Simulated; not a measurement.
Question: Free-standing sheets of SnS2, 1T layer and MgF2, 1T MX2-type layer are relaxed with PBE in a plane-wave PAW code. Aligned at the vacuum level, what band offsets and what type of junction result?

Answer: SnS2: VBM -6.83, CBM -5.26 eV; MgF2: VBM -9.73, CBM -2.31 eV. Valence offset 2.90 eV (SnS2 higher), conduction offset 2.95 eV (SnS2 lower): type I (straddling).

Mismatch of the primitive lattice constants: 3.701 against 3.112 Å, 18.9 %.

Natural alignment of Kohn–Sham levels: no interface dipole, strain or quasiparticle shift.

All cells were relaxed under the symmetry of their starts (and spin orders); stability against distortions was not tested throughout. Spin–orbit coupling is left out wherever it is not named. Constructed layers (a layer type filled with these elements): MgF2, 1T MX2-type layer.

Potentials: the later of the program's two PAW sets.

Edges and masses are those of Kohn–Sham bands, whose gap is no quasiparticle gap.
